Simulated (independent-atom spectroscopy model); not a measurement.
## CeInPd: microprobe k-ratios

Material: CeInPd, density 8.715 g/cm³ (from a cell in the Crystallography Open Database). k-ratios are calculated against notional pure-element standards by Monte Carlo with 8000 tracks; absorption is included, secondary fluorescence is not, and H to Be give no line.

Beam 10 keV at normal incidence, take-off angle 40°.

| line | mass share (%) | k-ratio | k / mass fraction | escaping fraction | mean depth (nm) |
| --- | --- | --- | --- | --- | --- |
| Ce Lα | 38.8 | 0.361 | 0.93 | 0.94 | 72 |
| In Lα | 31.8 | 0.308 | 0.97 | 0.91 | 88 |
| Pd Lα | 29.4 | 0.293 | 1.00 | 0.91 | 93 |

Run: 0.29 s of CPU time on 1 thread of Intel(R) Xeon(R) Processor @ 2.60GHz (shared host), peak memory 0.87 GiB. The time includes the standards where they had not yet been cached.
